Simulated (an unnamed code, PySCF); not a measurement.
A molecule has these computed properties:

```
Quantity                                                                                                                                                      Value
---------------------------------------------------------------------------------------------------------------------------------------------------  --------------
orbital gap (M06-2X/def2-TZVP, PySCF; gas phase, geometry ωB97X-D3(BJ)/def2-SVP)                                                                            9.59 eV
atomisation energy De (CCSD(T)/CBS(def2-TZVPPD,def2-QZVPPD), the unnamed code; geometry B3LYP-D3(BJ)/def2-TZVP (unnamed code). Frozen core, no spin-orbit coupling)  328.6 kcal/mol
mean static polarisability (PBE/def2-TZVP, PySCF; gas phase, geometry ωB97X-D3(BJ)/def2-SVP)                                                             84.0 bohr³
highest occupied level (PBE/def2-TZVP, PySCF; gas phase, geometry ωB97X-D3(BJ)/def2-SVP)                                                                   -7.29 eV
highest occupied level (M06-2X/def2-TZVP, PySCF; gas phase, geometry ωB97X-D3(BJ)/def2-SVP)                                                                -9.76 eV
mean static polarisability (M06-2X/def2-TZVP, PySCF; gas phase, geometry ωB97X-D3(BJ)/def2-SVP)                                                          80.7 bohr³
dipole moment (PBE/def2-TZVP, PySCF; gas phase, geometry ωB97X-D3(BJ)/def2-SVP)                                                                              0.58 D
orbital gap (PBE/def2-TZVP, PySCF; gas phase, geometry ωB97X-D3(BJ)/def2-SVP)                                                                               5.39 eV
dipole moment (M06-2X/def2-TZVP, PySCF; gas phase, geometry ωB97X-D3(BJ)/def2-SVP)                                                                           0.77 D
```

Identify it.
A) HBr3Si (SMILES Br[SiH](Br)Br)
B) CH9OSbSi2 (SMILES C[O][Sb]([SiH3])[SiH3])
C) C4H3BrClF (SMILES C=C(F)/C(Br)=C/Cl)
D) H5NOSiTe (SMILES N[Te]O[SiH3])

A, HBr3Si (SMILES Br[SiH](Br)Br). The others differ: H5NOSiTe (SMILES N[Te]O[SiH3]) has orbital gap 2.68 eV (PBE/def2-TZVP, PySCF; gas phase, geometry B3LYP-D3(BJ)/def2-SVP) and highest occupied level -5.15 eV (PBE/def2-TZVP, PySCF; gas phase, geometry B3LYP-D3(BJ)/def2-SVP); C4H3BrClF (SMILES C=C(F)/C(Br)=C/Cl) has orbital gap 3.57 eV (PBE/def2-TZVP, PySCF; gas phase, geometry B3LYP-D3(BJ)/def2-SVP) and highest occupied level -6.06 eV (PBE/def2-TZVP, PySCF; gas phase, geometry B3LYP-D3(BJ)/def2-SVP); CH9OSbSi2 (SMILES C[O][Sb]([SiH3])[SiH3]) has orbital gap 3.16 eV (PBE/def2-TZVP, PySCF; gas phase, geometry r2SCAN-D4/def2-SVP) and highest occupied level -5.58 eV (PBE/def2-TZVP, PySCF; gas phase, geometry r2SCAN-D4/def2-SVP).

The unnamed code is a quantum-chemistry and plane-wave program.
